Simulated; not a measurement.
Input file for the program:

Input:
```yaml
crystal:
  lattice:
    - [7.5402776463, 0.0, 0.0]
    - [0.0, 7.5402776463, 0.0]
    - [0.0, 0.0, 4.4909261579]
  atoms:
    - { symbol: La, position: [0.6803308373, 0.1803308373, 0.5] }
    - { symbol: La, position: [0.3196691627, 0.8196691627, 0.5] }
    - { symbol: La, position: [0.8196691627, 0.6803308373, 0.5] }
    - { symbol: La, position: [0.1803308373, 0.3196691627, 0.5] }
    - { symbol: Mg, position: [0.0, 0.0, 0.0] }
    - { symbol: Mg, position: [0.5, 0.5, 0.0] }
    - { symbol: Si, position: [0.1125275218, 0.6125275218, 0.0] }
    - { symbol: Si, position: [0.8874724782, 0.3874724782, 0.0] }
    - { symbol: Si, position: [0.3874724782, 0.1125275218, 0.0] }
    - { symbol: Si, position: [0.6125275218, 0.8874724782, 0.0] }
kpoints:
  mp_grid: { grid: [6, 6, 9] }
  band_path:
    path:
      - [[0.0, 0.0, 0.0], [0.0, 0.5, 0.0], [0.5, 0.5, 0.0], [0.0, 0.0, 0.0], [0.0, 0.0, 0.5], [0.0, 0.5, 0.5], [0.5, 0.5, 0.5], [0.0, 0.0, 0.5]]  # Γ-X-M-Γ-Z-R-A-Z
      - [[0.0, 0.5, 0.0], [0.0, 0.5, 0.5]]  # X-R
      - [[0.5, 0.5, 0.0], [0.5, 0.5, 0.5]]  # M-A
    npoints: 12
hamiltonian:
  xc: r2scan
  pseudopotentials: { kind: paw }
scf:
  n_extra_bands: 20
  convergence: { dr2_threshold: 0.0000000001 }
  occupations: { method: gaussian, width: 0.05 }
checkpoint: { write: metal.run }
output:
  forces: true
  stress: true
  eigenvalues: true
  cutoff_correction: 700 eV
  dos:
    e_range: [-15.0, 12.0]
    de: 0.05
    nscf_kmesh: { grid: [9, 9, 14] }
    projected: { site_lists: { cell: [La, Mg, Si] } }
```

Output (shortened):

```
La: projections on atomic orbitals take those of the free atom [Kr 4d10] 4f0 5s2 5p6 5d1 6s2, of charge +0.00 (hamiltonian.pseudopotentials.projection_atoms) …
Pseudopotential: La, paw, valence charge 11
Pseudopotential: Mg, paw, valence charge 10
Pseudopotential: Si, paw, valence charge 4
Functional definition: r2SCAN
Crystal: 10 atoms, lattice volume = 255.335 Å³
Basis set: ecut = 500 eV, 6449 PW (Γ), exchange–correlation on 240×240×144 points (64 copies of the dense FFT grid, shifted against one another)
Bands: 60, of which v1, the nominal top of the filled ones, is band 40 counted from 1 (39 counted from 0)
Symmetry: 16 space group operations
Space group: P4/mbm (ITA 127), of the structure as read, at distance tolerance 6.3e-5 Å
k-points: 50 of 324
SCF iter   1: F=—  HF=-31474.745009 eV  |F-HF|=—  |Δ(HF+E_count)|=         —  Δρ=7.54e-3  dr2=2.21e-1  dr2_τ=2.95e-2  ethr=1.77e-3  ⟨swp⟩=8.2  Hψ=13960  notcnv=0  defer=144
preconditioner: auto → Kerker (q_TF=auto, 2.248 Å⁻¹)
SCF iter   2: F=—  HF=-31475.035578 eV  |F-HF|=—  |Δ(HF+E_count)|=   2.91e-1  Δρ=4.68e-3  dr2=1.06e-1  dr2_τ=8.92e-4  ethr=2.76e-4  ⟨swp⟩=3.5  Hψ=5701  notcnv=0  defer=695
SCF iter   3: F=—  HF=-31475.024423 eV  |F-HF|=—  |Δ(HF+E_count)|=   1.12e-2  Δρ=7.95e-4  dr2=2.14e-3  dr2_τ=2.79e-4  ethr=1.32e-4  ⟨swp⟩=4.0  Hψ=4393  notcnv=0  defer=695
SCF iter   4: F=—  HF=-31475.025723 eV  |F-HF|=—  |Δ(HF+E_count)|=   1.30e-3  Δρ=4.01e-4  dr2=8.12e-4  dr2_τ=7.47e-6  ethr=2.68e-6  ⟨swp⟩=2.6  Hψ=4291  notcnv=0  defer=695
SCF iter   5: F=—  HF=-31475.025909 eV  |F-HF|=—  |Δ(HF+E_count)|=   1.85e-4  Δρ=9.96e-5  dr2=5.84e-5  dr2_τ=5.12e-7  ethr=1.01e-6  ⟨swp⟩=2.0  Hψ=3076  notcnv=0  defer=695
SCF iter   6: F=—  HF=-31475.025925 eV  |F-HF|=—  |Δ(HF+E_count)|=   1.64e-5  Δρ=2.74e-5  dr2=2.54e-6  dr2_τ=2.34e-8  ethr=7.30e-8  ⟨swp⟩=2.1  Hψ=3444  notcnv=0  defer=695
SCF iter   7: F=—  HF=-31475.025906 eV  |F-HF|=—  |Δ(HF+E_count)|=   1.88e-5  Δρ=8.13e-6  dr2=3.09e-7  dr2_τ=2.69e-9  ethr=3.17e-9  ⟨swp⟩=2.0  Hψ=4571  notcnv=0  defer=695
SCF iter   8: F=—  HF=-31475.025906 eV  |F-HF|=—  |Δ(HF+E_count)|=   9.72e-8  Δρ=1.37e-6  dr2=6.87e-9  dr2_τ=8.95e-11  ethr=3.87e-10  ⟨swp⟩=2.0  Hψ=3756  notcnv=0  defer=695
SCF iter  10: F=-31475.025906 eV  HF=-31475.025906 eV  |F-HF|=4.73e-11  |Δ(HF+E_count)|=  2.15e-10  Δρ=7.94e-8  dr2=3.16e-11  dr2_τ=2.33e-13  ethr=1.00e-12  ⟨swp⟩=23.0  Hψ=21166  notcnv=0
SCF 1 converged in 10 iterations: F = -31475.025906 eV  dr2 = 3.16e-11
NSCF: frozen V_eff on 111 k-points
NSCF: frozen V_eff on 120 k-points
SCF converged after 10 iterations
Free energy (F): -31475.025906 eV
Harris-Foulkes:  -31475.025906 eV  (|F-HF|=4.73e-11)
Internal energy: -31475.019185 eV  (E = F + TS)
E sigma→0 (E₀):  -31475.022546 eV
Entropy (-TS):   -0.006722 eV (-0.672 meV/atom)
Estimated correction to a cutoff of 700 eV: -0.012624 eV
Fermi energy:    9.445872 eV
--- Per-component energies (eV) ---
  E_band       = -866.578062
  E_kinetic    = 1076.546488
  E_local      = -4716.257095  (includes V_loc(G=0)·N_el)
  E_nonlocal   = 665.333613
  E_hartree    = 1663.670581
  E_xc         = -788.414150
  E_vxc        = -917.364857  (∫ρ·V_xc dr)
  E_paw        = -24419.892357  (= ΣΔE_a)
  E_vpaw       = -346.938921  (= ΣTr[D̂ρ^β])
  E_aug_tail   = 0.000016  (compensation charges beyond the density's cutoff)
  E_vtau       = 44.761406  (kinetic-family band-sum trace: ∫τ·v_τ [+ j·A + Jᵃ·Aᵃ] dr)
  E_ewald      = -4955.922182
  E_core_change = -0.084099  (= ΣΔE_core)
  E_smearing   = -0.006722  (= −TS)
  E_closure    =  0.000000  (closes the sum)
  Σ components = -31475.025906   (vs F -31475.025906, Δ=0.00e0)
  [band-id]    e_kinetic+e_local+e_nonlocal+2·e_hartree+e_vxc+e_vpaw+e_augmentation_tail+e_vtau = -866.578187   (vs E_band -866.578062, Δ=-1.25e-4)
--- Forces (eV/Å), atoms counted from 1 ---
  atom   1  La    -0.00019060    -0.00019060     0.00000000
  atom   2  La     0.00019060     0.00019060     0.00000000
  atom   3  La     0.00019060    -0.00019060     0.00000000
  atom   4  La    -0.00019060     0.00019060     0.00000000
  atom   5  Mg     0.00000000     0.00000000     0.00000000
  atom   6  Mg     0.00000000     0.00000000     0.00000000
  atom   7  Si    -0.00001118    -0.00001118     0.00000000
  atom   8  Si     0.00001118     0.00001118     0.00000000
  atom   9  Si     0.00001118    -0.00001118     0.00000000
  atom  10  Si    -0.00001118     0.00001118     0.00000000
  max |Σ_I F_I| component: 4.86e-17 eV/Å
--- Stress (GPa, compression-positive) ---
        0.000768       0.000000       0.000000
        0.000000       0.000768       0.000000
        0.000000       0.000000       0.002164
  P = ⅓ Tr σ = 0.0012 GPa (0.012 kbar)
--- Band table (eV; the first three rows and the last of 50) ---
  k-point 0: bands = ["-69.3700", "-69.3700", "-34.4703", "-34.4703", "-34.4658", "-34.4658", "-34.4658", "-34.4658", "-24.1926", "-24.1208", "-24.1208", "-24.1045", "-8.0199", "-7.7444", "-7.7022", "-7.7022", "-7.5399", "-7.4075", "-7.4026", "-7.4026", …
  k-point 1: bands = ["-69.3700", "-69.3700", "-34.4703", "-34.4703", "-34.4658", "-34.4658", "-34.4658", "-34.4658", "-24.1914", "-24.1198", "-24.1198", "-24.1035", "-8.0088", "-7.7399", "-7.6969", "-7.6969", "-7.5808", "-7.4281", "-7.4281", "-7.4029", …
  k-point 2: bands = ["-69.3700", "-69.3700", "-34.4704", "-34.4704", "-34.4658", "-34.4658", "-34.4658", "-34.4658", "-24.1882", "-24.1172", "-24.1172", "-24.1009", "-7.9800", "-7.7285", "-7.6836", "-7.6836", "-7.6801", "-7.4917", "-7.4917", "-7.4657", …
  k-point 49: bands = ["-69.3700", "-69.3700", "-34.4705", "-34.4705", "-34.4658", "-34.4658", "-34.4657", "-34.4657", "-24.1390", "-24.1390", "-24.1127", "-24.1127", "-7.7189", "-7.7189", "-7.6506", "-7.6506", "-7.6152", "-7.6152", "-7.5976", "-7.5976", …
```

Cost: around 6 core-minutes (rough) on shared cores.

The workflow started from a Materials Project entry (that database holds measured and hypothetical structures alike); the Crystallography Open Database copy checked does not list it. Whether it is the stable phase at ambient conditions was not checked. The r²SCAN relaxation kept the symmetry of its start; whether a distortion lowers the energy is not shown. Spin–orbit coupling is left out wherever it is not named.

Potentials: the later of the program's two PAW sets.

The program is a plane-wave DFT code.
